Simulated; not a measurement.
# Settings compared: LuTl$_{2}$Pb$_{2}$Se$_{4}$

input.yaml:

```yaml
crystal:
  lattice:
    - [0.0, 4.429571, 0.0]
    - [7.587634, -2.214785, 0.0]
    - [-1.575455, 2.214785, -7.892105]
  atoms:
    - { symbol: Lu, position: [0.0, 0.0, 0.0] }
    - { symbol: Tl, position: [0.37149, 0.45226, 0.70928] }
    - { symbol: Tl, position: [0.62851, 0.54774, 0.29072] }
    - { symbol: Pb, position: [0.31027, 0.98949, 0.36895] }
    - { symbol: Pb, position: [0.68973, 0.01051, 0.63105] }
    - { symbol: Se, position: [0.07178, 0.78886, 0.6453] }
    - { symbol: Se, position: [0.92822, 0.21114, 0.3547] }
    - { symbol: Se, position: [0.65566, 0.24922, 0.9379] }
    - { symbol: Se, position: [0.34434, 0.75078, 0.0621] }
  symmetry: { tolerance: 0.0003 }
kpoints:
  mp_grid: { grid: [4, 4, 4], shift: [0, 0, 0] }
magnetization:
  spin_polarized: false
scf:
  occupations: { method: fermi_dirac }
hamiltonian:
  pseudopotentials: { kind: paw }
  xc: r2scan
basis:
  ecutwfc: 500
output:
  forces: true
  stress: true
  eigenvalues: true
```

Run with:

```bash
dft run input.yaml --threads 1 --pin off --max-ram 2560MiB --backend cpu --events-out ev --progress --plain --runs-dir out
```

Origin of the cell: a known structure type with other elements, at an estimated volume, so it need not be a known compound.

The smearing width isn't typed, so it takes its default of 0.1 eV.

Output of this run (shortened):

```
SCF iter   1: F=—  HF=-83420.619399 eV  Δρ=6.27e-3  dr2=1.20e-1  dr2_τ=2.91e-2  defer=1
SCF iter   2: F=—  HF=-83420.773873 eV  Δρ=7.53e-3  dr2=1.10e-1  dr2_τ=1.30e-2  defer=36
SCF iter   3: F=—  HF=-83420.651886 eV  Δρ=2.68e-3  dr2=1.69e-2  dr2_τ=2.08e-3  defer=35
SCF iter   4: F=—  HF=-83420.634250 eV  Δρ=4.58e-4  dr2=7.32e-4  dr2_τ=3.76e-5  defer=34
SCF iter   5: F=—  HF=-83420.634235 eV  Δρ=1.37e-4  dr2=1.14e-4  dr2_τ=4.50e-6  defer=34
SCF iter   6: F=—  HF=-83420.634220 eV  Δρ=5.03e-5  dr2=8.62e-6  dr2_τ=6.74e-7  defer=34
SCF iter   7: F=—  HF=-83420.634311 eV  Δρ=1.90e-5  dr2=1.49e-6  dr2_τ=6.33e-8  defer=34
SCF iter   8: F=—  HF=-83420.634312 eV  Δρ=6.51e-6  dr2=2.01e-7  dr2_τ=6.94e-9  defer=34
SCF iter   9: F=-83420.634312 eV  HF=-83420.634312 eV  Δρ=1.85e-6  dr2=1.05e-8  dr2_τ=9.75e-10
SCF 1 converged in 9 iterations: F = -83420.634312 eV  dr2 = 1.05e-8
SCF converged after 9 iterations
Free energy (F): -83420.634312 eV
Harris-Foulkes:  -83420.634312 eV  (|F-HF|=3.90e-9)
Internal energy: -83420.540752 eV  (E = F + TS)
E sigma→0 (E₀):  -83420.587532 eV
Entropy (-TS):   -0.093560 eV (-10.396 meV/atom)
Fermi energy:    9.802403 eV
--- Per-component energies (eV) ---
  E_band       = -1847.154875
  E_kinetic    = 2139.020781
  E_local      = -23121.560645  (includes V_loc(G=0)·N_el)
  E_nonlocal   = -474.948569
  E_hartree    = 10446.737623
  E_xc         = -1466.221051
  E_vxc        = -1324.270012  (∫ρ·V_xc dr)
  E_paw        = -56326.318846  (= ΣΔE_a)
  E_vpaw       = -41.093394  (= ΣTr[D̂ρ^β])
  E_aug_tail   = -0.000739  (compensation charges beyond the density's cutoff)
  E_vtau       = 82.221926  (kinetic-family band-sum trace: ∫τ·v_τ [+ j·A + Jᵃ·Aᵃ] dr)
  E_ewald      = -14614.878275
  E_core_change = -2.371031  (= ΣΔE_core)
  E_smearing   = -0.093560  (= −TS)
  Σ components = -83420.634312   (vs F -83420.634312, Δ=0.00e0)
--- Forces (eV/Å), atoms counted from 1 ---
  atom   1  Lu     0.000000     0.000000     0.000000
[… 3 lines left out …]
  atom   5  Pb    -0.004655    -0.000000    -0.842746
  atom   6  Se    -1.911092    -0.000000    -1.659147
  atom   7  Se     1.911092     0.000000     1.659147
  atom   8  Se    -0.443781    -0.000000    -0.881954
  atom   9  Se     0.443781     0.000000     0.881954
  max |Σ_I F_I| component: 1.67e-16 eV/Å
--- Stress (GPa, compression-positive) ---
        1.584222       0.000000       2.762130
        0.000000       2.969550       0.000000
        2.762130       0.000000       4.873228
  P = ⅓ Tr σ = 3.1423 GPa (31.423 kbar)
```

The same input was run again with these changes:

1. `basis.ecutrho_ratio` default → 8
2. `scf.occupations.method` fermi_dirac → methfessel_paxton; `scf.occupations.width` default → 0.2
3. `scf.occupations.method` fermi_dirac → tetrahedron; `scf.initial_density.chi_scale` default → 0.0
4. `crystal.atoms[0].symbol` Lu → Xx; `scf.max_iter` default → 60

```
 run            end  SCF iterations  P (GPa)  max force component (eV/Å)  moment (μB)  ΔE(σ→0) (meV/atom)
base      converged               9     3.14                       1.911            –                   0
   1      converged               9     3.14                       1.911            –                0.00
   2      converged               9     3.11                       1.922            –               -0.19
   3      converged              14     3.11                       1.915            –                0.10
   4  input refused               0        –                           –            –                   –
```

Energies are compared only where functional, datasets, charge and starting cell are the same.

Caveats of the base run: no moments, though an odd count or open d shells may carry them; no spin-orbit coupling, though heavy elements are present; the k mesh is coarse if the cell is a metal.

Run 2: wide smearing.
Run 3: forces and stress under tetrahedra may miss the slope of the energy.

Time of the base run: 72 s of wall time on 1 CPU thread(s) of a shared host, from the program's own first density.
